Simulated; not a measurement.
Here is the system:

AgI:
```yaml
crystal:
  lattice:
    - [0.00000, 2.95004, 2.95004]
    - [2.95004, 0.00000, 2.95004]
    - [2.95004, 2.95004, 0.00000]
  atoms:
    - { symbol: Ag, position: [0.00000, 0.00000, 0.00000] }
    - { symbol: I, position: [0.50000, 0.50000, 0.50000] }
```

This is the LDA-relaxed structure.

All from LDA (plane waves, PAW), unless another level is named. Estimate the highest zone-centre frequency (without LO–TO term).

74 cm⁻¹.

Predict the Hill bulk and shear moduli.

55.8 and 16.5 GPa.

Space group Fm-3m (rock salt). This is a known high-pressure phase of the composition, computed here at zero pressure and temperature. The LDA relaxation kept the symmetry of its start; phonons show weakly imaginary modes. No spin polarisation was allowed. Scalar-relativistic: spin–orbit coupling is off unless named, which matters more the heavier the elements.

Potentials: the earlier of the program's two PAW sets. The files were generated under PBE; for other functionals the program regenerates the frozen cores, and for LDA and PBEsol the local potential too.
